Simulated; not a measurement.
A starting guess for Yb:

```yaml
crystal:
  lattice:
    - [0.00000, 2.74500, 2.74500]
    - [2.74500, 0.00000, 2.74500]
    - [2.74500, 2.74500, 0.00000]
  atoms:
    - { symbol: Yb, position: [0.00000, 0.00000, 0.00000], spin: 1.0 }
```

Task: What pressure does DFT-PBE+D3(BJ) with PAW potentials find here?

Result: -3.2 GPa.

Task: Cell and atoms are relaxed under the start's symmetry. What changes?

Result: The volume shrinks by 20.2 % and the energy changes by -101 meV/atom; space group Fm-3m. Structure at the end of this first relaxation, on a coarse k-mesh:
```yaml
crystal:
  lattice:
    - [0.00000, 2.54593, 2.54593]
    - [2.54593, 0.00000, 2.54593]
    - [2.54593, 2.54593, 0.00000]
  atoms:
    - { symbol: Yb, position: [0.00000, 0.00000, 0.00000] }
```

The cell was relaxed with PBE+D3(BJ) under the symmetry of its start. The workflow began spin-polarised and lost its moments. The 4f shell is in the valence. No Hubbard U is applied. The pairwise dispersion correction was not fitted to metals. Spin–orbit coupling is left out wherever it is not named.

Potentials: the later of the program's two PAW sets.
